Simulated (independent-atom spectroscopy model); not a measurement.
## X-ray reflectivity of GaN / SrTiO₃

Simulated: specular X-ray reflectivity by Parratt recursion with Névot-Croce roughness and Henke factors; no beam divergence or background; θ is the grazing angle of incidence, not 2θ. Photon energy 6930.3 eV; layers from the top.

```csv
layer,density (g/cm³),thickness (nm),roughness of its top (nm)
GaN,5.59,8.2,0.68
SrTiO₃,5.12,substrate,0.36
```

(θ (°), log₁₀ R): (0.100, -0.01), (0.150, -0.01), (0.200, -0.02), (0.250, -0.02), (0.300, -0.04), (0.350, -0.10), (0.400, -0.62), (0.450, -1.03), (0.500, -1.37), (0.550, -1.67), (0.600, -1.93), (0.650, -2.16), (0.700, -2.34), (0.750, -2.48), (0.800, -2.60), (0.850, -2.71), (0.900, -2.82), (0.950, -2.93), (1.000, -3.06), (1.050, -3.20), (1.100, -3.35), (1.150, -3.51), (1.200, -3.66), (1.250, -3.79), (1.300, -3.89), (1.350, -3.97), (1.400, -4.03), (1.450, -4.10), (1.500, -4.17), (1.550, -4.26), (1.600, -4.36), (1.650, -4.49), (1.700, -4.64), (1.750, -4.80), (1.800, -4.96), (1.850, -5.10), (1.900, -5.20), (1.950, -5.26), (2.000, -5.30), (2.050, -5.33)

The reflectivity stays below one half from 0.4° on. Away from its ends the grid shows no minima deeper than 0.02 in log₁₀ R, and log₁₀ R is -5.3 at 2.05°.
